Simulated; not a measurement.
Input:

Input:
```yaml
crystal:
  lattice:
    - [2.9862177865, 0.0, 0.0]
    - [-1.4931088932, 2.5861404643, 0.0]
    - [0.0, 0.0, 35.0]
  periodic: [true, true, false]
  atoms:
    - { symbol: F, position: [0.3333333333, 0.6666666667, 0.434291394] }
    - { symbol: V, position: [0.6666666667, 0.3333333333, 0.470883622] }
    - { symbol: C, position: [0.0, 0.0, 0.5] }
    - { symbol: V, position: [0.3333333333, 0.6666666667, 0.529116378] }
    - { symbol: F, position: [0.6666666667, 0.3333333333, 0.565708606] }
kpoints:
  mp_grid: { grid: [24, 24, 1] }
hamiltonian:
  xc: pbe
  pseudopotentials: { kind: paw }
scf:
  occupations: { method: fermi_dirac, width: 0.1 }
phonons:
  method: dfpt
  response_accuracy: low
  eigenvectors: true
  rigid_motions: translations
```

Output (shortened):

```
Pseudopotential: F, paw, valence charge 7
Pseudopotential: V, paw, valence charge 13
Pseudopotential: C, paw, valence charge 4
Functional definition: PBE
Crystal: 5 atoms, lattice volume = 270.297 Å³
Basis set: ecut = 420 eV, 5145 PW (Γ), exchange–correlation on 40×40×480 points (8 copies of the dense FFT grid, shifted against one another)
Bands: 27, of which v1, the nominal top of the filled ones, is band 22 counted from 1 (21 counted from 0)
Symmetry: 12 space group operations
k-points: 157 of 576 (irreducible under 2 space group operations, time reversal used)
SCF iter   1: F=—  HF=-7695.334446 eV  |F-HF|=—  |Δ(HF+E_count)|=         —  Δρ=4.40e-3  dr2=3.46e-2  ethr=1.77e-3  ⟨swp⟩=12.6  Hψ=67504  notcnv=0  defer=2
automatic band count: the SCF goes on with 32 bands, as 27 were too few: they end inside the smearing window of the response
preconditioner: auto → LDOS
SCF iter   2: F=—  HF=-7695.335449 eV  |F-HF|=—  |Δ(HF+E_count)|=   1.00e-3  Δρ=3.01e-3  dr2=2.57e-2  ethr=7.86e-5  ⟨swp⟩=5.1  Hψ=15534  notcnv=0  defer=90
SCF iter   3: F=—  HF=-7695.329778 eV  |F-HF|=—  |Δ(HF+E_count)|=   5.67e-3  Δρ=8.99e-4  dr2=2.69e-3  ethr=5.84e-5  ⟨swp⟩=2.3  Hψ=8935  notcnv=0  defer=90
SCF iter   4: F=—  HF=-7695.329314 eV  |F-HF|=—  |Δ(HF+E_count)|=   4.64e-4  Δρ=1.74e-4  dr2=2.95e-5  ethr=6.12e-6  ⟨swp⟩=3.4  Hψ=9395  notcnv=0  defer=90
SCF iter   5: F=—  HF=-7695.329324 eV  |F-HF|=—  |Δ(HF+E_count)|=   1.05e-5  Δρ=3.17e-5  dr2=1.19e-6  ethr=6.70e-8  ⟨swp⟩=4.1  Hψ=12606  notcnv=0  defer=90
SCF iter   6: F=—  HF=-7695.329395 eV  |F-HF|=—  |Δ(HF+E_count)|=   7.08e-5  Δρ=5.76e-6  dr2=3.79e-8  ethr=2.71e-9  ⟨swp⟩=3.7  Hψ=11800  notcnv=0  defer=90
SCF iter   7: F=—  HF=-7695.329396 eV  |F-HF|=—  |Δ(HF+E_count)|=   1.10e-6  Δρ=1.21e-6  dr2=2.03e-9  ethr=8.61e-11  ⟨swp⟩=3.8  Hψ=11643  notcnv=0  defer=90
SCF iter   8: F=—  HF=-7695.329396 eV  |F-HF|=—  |Δ(HF+E_count)|=   6.44e-8  Δρ=4.05e-7  dr2=2.68e-10  ethr=4.61e-12  ⟨swp⟩=3.8  Hψ=11398  notcnv=0  defer=90
SCF iter  10: F=-7695.329396 eV  HF=-7695.329396 eV  |F-HF|=1.16e-10  |Δ(HF+E_count)|=   1.37e-9  Δρ=2.58e-8  dr2=8.70e-13  ethr=1.00e-12  ⟨swp⟩=20.6  Hψ=35778  notcnv=0
SCF 1 converged in 10 iterations: F = -7695.329396 eV  dr2 = 8.70e-13
DFPT response loops at Γ: preconditioner auto → none (partly filled bands, converged f_vac=0.797); β = 0.50; Broyden in place of MSR1
SCF converged after 10 iterations
Free energy (F): -7695.329396 eV
Harris-Foulkes:  -7695.329396 eV  (|F-HF|=1.16e-10)
Internal energy: -7695.259216 eV  (E = F + TS)
E sigma→0 (E₀):  -7695.294306 eV
Entropy (-TS):   -0.070181 eV (-14.036 meV/atom)
Fermi energy:    -5.338448 eV
--- Per-component energies (eV) ---
  E_band       = -1198.323026
  E_kinetic    = 1177.125109
  E_local      = -160532.678985  (includes V_loc(G=0)·N_el)
  E_nonlocal   = 80.985223
  E_hartree    = 79602.538506
  E_xc         = -469.715131
  E_vxc        = -596.457686  (∫ρ·V_xc dr)
  E_paw        = -2724.477927  (= ΣΔE_a)
  E_vpaw       = -532.378248  (= ΣTr[D̂ρ^β])
  E_aug_tail   = 0.004554  (compensation charges beyond the density's cutoff)
  E_ewald      = 75170.959436
  E_smearing   = -0.070181  (= −TS)
  E_closure    =  0.000000  (closes the sum)
  Σ components = -7695.329396   (vs F -7695.329396, Δ=0.00e0)
  [band-id]    e_kinetic+e_local+e_nonlocal+2·e_hartree+e_vxc+e_vpaw+e_augmentation_tail = -1198.323022   (vs E_band -1198.323026, Δ=3.69e-6)
--- Band table (eV; the first three rows and the last of 157) ---
  k-point 0: bands = ["-70.5792", "-70.4788", "-44.7029", "-44.2755", "-44.2717", "-44.2717", "-44.1906", "-44.1906", "-30.2576", "-30.2337", "-18.1387", "-13.1836", "-11.6523", "-11.6523", "-11.5082", "-11.2710", "-11.2710", "-9.5397", "-9.0197", "-9.0197", …
  k-point 1: bands = ["-70.5782", "-70.4786", "-44.7010", "-44.2962", "-44.2739", "-44.2571", "-44.1949", "-44.1907", "-30.2531", "-30.2298", "-18.1192", "-13.1569", "-11.7615", "-11.6463", "-11.4129", "-11.3126", "-11.2745", "-9.5289", "-9.0848", "-9.0398", …
  k-point 2: bands = ["-70.5753", "-70.4779", "-44.6958", "-44.3247", "-44.2802", "-44.2465", "-44.2069", "-44.1912", "-30.2399", "-30.2184", "-18.0616", "-13.0792", "-11.9176", "-11.6300", "-11.4295", "-11.3018", "-11.2853", "-9.5042", "-9.2610", "-9.0945", …
  k-point 156: bands = ["-70.5097", "-70.4761", "-44.6264", "-44.5708", "-44.4813", "-44.2998", "-44.2962", "-44.2461", "-30.0079", "-30.0078", "-16.8210", "-12.6001", "-12.5752", "-12.1338", "-11.8601", "-11.7805", "-11.7698", "-10.4110", "-10.2067", …
  ° read free of the cell's end (the report's vacuum.weakly_bound_levels)
--- Phonons (Γ-DFPT): 6 representative perturbations + reference, on 157 of 576 k-points (Σ response iterations 24) ---
  ASR residual: 1.009e-3 → 0.000e0 eV/Å²; symmetrization residual: 1.997e-4 eV/Å²
  ASR residual per site (eV/Å²): 4.44e-5 1.01e-3 8.10e-5 1.01e-3 4.44e-5
  Γ frequencies (cm⁻¹): 0.00 0.00 0.00 196.52 196.52 219.61 219.61 271.89 271.89 287.56 453.29 519.70 634.13 757.78 757.78
  non-analytic LO–TO correction: not included (Born effective charges unavailable; polar crystals: no LO–TO splitting at Γ)
```

Cost: about 14 core-minutes (a rough figure) on shared cores.

Space group P-3m1 (M2XT2 MXene (fcc sites)-type). The layer was typed in or built on a layer type; whether it exists free-standing was not checked. The PBE relaxation kept the symmetry of its start; no Γ frequency is imaginary, so at this level the layer is stable against atomic displacements that repeat in every cell, while those with longer periods were not tested. No spin polarisation was allowed. No Hubbard U is applied. Without spin polarisation and U, an open-shell compound can come out a false metal. As this level gives no gap, phonon frequencies hold no LO–TO term and depend on the k-mesh and smearing (Fermi–Dirac, 0.1 eV here).

Potentials: the later of the program's two PAW sets.

The program is a plane-wave DFT code.
